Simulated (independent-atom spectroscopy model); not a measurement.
X-ray reflectivity of Ni / SnO₂ / Cu / TiN / Si

Simulated: specular X-ray reflectivity by Parratt recursion with Névot-Croce roughness and Henke factors; no beam divergence or background; θ is the grazing angle of incidence, not 2θ. Photon energy 17479.3 eV; layers from the top.

| layer | density (g/cm³) | thickness (nm) | roughness of its top (nm) |
| --- | --- | --- | --- |
| Ni | 8.41 | 25.5 | 0.54 |
| SnO₂ | 6.04 | 15.9 | 0.29 |
| Cu | 8.45 | 18.4 | 0.6 |
| TiN | 4.8 | 15 | 0.55 |
| Si | 2.33 | substrate | 0.81 |

(θ (°), log₁₀ R): (0.060, -0.01), (0.070, -0.01), (0.080, -0.02), (0.090, -0.02), (0.100, -0.02), (0.110, -0.02), (0.120, -0.03), (0.130, -0.03), (0.140, -0.04), (0.150, -0.04), (0.160, -0.05), (0.170, -0.07), (0.180, -0.10), (0.190, -0.21), (0.200, -0.49), (0.210, -1.11), (0.220, -0.92), (0.230, -0.82), (0.240, -1.18), (0.250, -2.23), (0.260, -1.20), (0.270, -1.35), (0.280, -1.64), (0.290, -1.62), (0.300, -2.39), (0.310, -1.80), (0.320, -2.52), (0.330, -1.88), (0.340, -1.64), (0.350, -1.99), (0.360, -2.64), (0.370, -2.81), (0.380, -2.53), (0.390, -2.39), (0.400, -2.16), (0.410, -2.52), (0.420, -2.79), (0.430, -2.34), (0.440, -2.91), (0.450, -3.33), (0.460, -2.65), (0.470, -2.69), (0.480, -2.64), (0.490, -2.75), (0.500, -3.20), (0.510, -4.06), (0.520, -3.12), (0.530, -3.01), (0.540, -3.68), (0.550, -3.02), (0.560, -2.84), (0.570, -3.32), (0.580, -3.73), (0.590, -3.89), (0.600, -4.16), (0.610, -3.28), (0.620, -3.13), (0.630, -3.34), (0.640, -3.92), (0.650, -3.81)

The reflectivity stays below one half from 0.2° on. Away from its ends the grid shows 13 minima deeper than 0.02 in log₁₀ R, and log₁₀ R is -3.8 at 0.65°. Above the critical angle this step would barely resolve the fastest fringes.
